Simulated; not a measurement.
Question: BaO2 (MoSi2 or CaC2 type, space group No. 139) is relaxed with HSE06 in a plane-wave PAW code. What lattice parameters of the conventional cell result?

Answer: a = 3.804 Å, c = 6.861 Å.

Question: Give the free coordinates with the occupied sites.

Answer: In one choice of origin and axes:

```
atom  site  symmetry       x       y       z
----  ----  --------  ------  ------  ------
Ba      2a     4/mmm  0.0000  0.0000  0.0000
O       4e       4mm  0.0000  0.0000  0.3937
```

Question: Is it a metal or does it have a gap at this level?

Answer: A gap of 3.72 eV, direct.

Space group I4/mmm (MoSi2 or CaC2 type). The workflow started from a Materials Project entry (that database holds measured and hypothetical structures alike); the Crystallography Open Database files this formula in space group No. 139, but the cells were not matched. Whether it is the stable phase at ambient conditions was not checked. The cell was relaxed with HSE06 under the symmetry of its start; its stability against distortions is not shown here. The hybrid was solved on a coarse mesh, the path and, where they were found, the r²SCAN edge points; its band edges are the extreme levels among these. Scalar-relativistic: spin–orbit coupling is off unless named, which matters more the heavier the elements.

Potentials: the later of the program's two PAW sets.
